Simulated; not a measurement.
**Energy ranking of Ga2Te2Pd structures**

Computed with an electronic-structure code, DFT PBE, scalar-relativistic, plane waves, PAW. Settings: cutoff 420 eV, Γ-centred meshes spaced at most about 0.3 Å⁻¹, and about 0.25 Å⁻¹ or finer for metals (2π included), Gaussian smearing. No spin polarisation.

The zero of energy is the elements' standard structures at the same level; no fitted shifts are applied.

These are static total energies at zero pressure. Larger cells and other orderings weren't all tried, so the list isn't exhaustive. The k mesh leaves some 4 meV/atom of noise in the energy of each metallic cell. No dispersion correction is applied, so the spacing and binding between layers, chains or molecules are poorly described (P3m1), and this can change margins and order among such cells. Spin–orbit coupling, which can matter for Te, is left out. The reference form of Te is held partly by dispersion forces, which this level lacks.

Invented guesses were relaxed alike, and ends that match in structure were merged. ΔE counts from the first row. Coordination counts Te atoms around Ga and Pd (those within 1.25 times the shortest such distance or 1.15 times the sum of covalent radii; a plus sign parts nearer from farther groups; the shortest distance is added where it is long for a bond).

```tsv
#	reached from	type and space group	atoms	Å³/atom	coordination	ΔE (meV/atom)	gap on mesh (eV)
1	CdN2Cl2 type (Cmmm)	Cmmm (No. 65)	5	24.0	Ga 4+4 from 3.1 Å, Pd 4	0	0.00
2	a cell proposed by chemical analogy	P-3m1 (No. 164)	5	26.8	Ga 3, Pd 6	46	0.00
3	a cell proposed by chemical analogy	P6_3/mmc (No. 194)	10	26.7	Ga 3, Pd 6	49	0.00
4	random cell	P3m1 (No. 156)	5	26.4	Ga 4, Pd 3	63	0.00
5	a cell proposed by chemical analogy	Immm (No. 71)	5	24.4	Ga 6, Pd 4	67	0.00
6	random cell	P4mm (No. 99)	5	30.3	Ga 4, Pd 4	162	0.00
```

The lowest: Space group Cmmm (No. 65), orthorhombic, a = 7.708 Å, b = 8.113 Å, c = 3.844 Å. Around Ga lie 1 Pd at 2.55 Å, 1 Ga at 3.01 Å, 4 Te at 3.09 Å and 4 Te at 3.74 Å; around Te lie 2 Pd at 2.74 Å and 4 Ga at 3.09 Å; Pd has 2 Ga at 2.55 Å and 4 Te at 2.74 Å. Its energy over the elements is −0.22 eV/atom. Whether it is stable depends on the other phases of the system, which aren't compared here. An observed structure of this formula, if there is one, may be missing.

Space group Cmmm (No. 65). a = 7.708 Å, b = 8.113 Å, c = 3.844 Å, α = 90.00°, β = 90.00°, γ = 90.00°
| atom | site | symmetry | x | y | z |
| --- | --- | --- | --- | --- | --- |
| Ga | 4i | m2m | 0.5000 | 0.8142 | 0.0000 |
| Te | 4h | 2mm | 0.2535 | 0.0000 | 0.5000 |
| Pd | 2a | mmm | 0.0000 | 0.0000 | 0.0000 |

The second: Space group P-3m1 (No. 164), trigonal, a = 4.475 Å, c = 7.725 Å. Ga is surrounded by 1 Ga at 2.48 Å, 1 Pd at 2.62 Å and 3 Te at 2.82 Å; Te is surrounded by 3 Ga at 2.82 Å and 3 Pd at 2.98 Å; Pd has 2 Ga at 2.62 Å and 6 Te at 2.98 Å. Counting Te atoms around Ga and Pd, the first has Ga 4+4 from 3.1 Å, Pd 4 and the second has Ga 3, Pd 6. Cells relaxed within their symmetry can be saddle points.

```cif
data_structure
_symmetry_space_group_name_H-M 'P-3m1'
_symmetry_Int_Tables_number 164
_cell_length_a 4.4747
_cell_length_b 4.4747
_cell_length_c 7.7246
_cell_angle_alpha 90.000
_cell_angle_beta 90.000
_cell_angle_gamma 120.000
_cell_volume 133.95
loop_
_atom_site_label
_atom_site_type_symbol
_atom_site_symmetry_multiplicity
_atom_site_Wyckoff_symbol
_atom_site_fract_x
_atom_site_fract_y
_atom_site_fract_z
_atom_site_occupancy
Ga1 Ga 2 c 0.00000 0.00000 0.33937 1
Te1 Te 2 d 0.33333 0.66667 0.19295 1
Pd1 Pd 1 a 0.00000 0.00000 0.00000 1
```

Some candidate types were left out of the draw beforehand, so a known form may be missing.
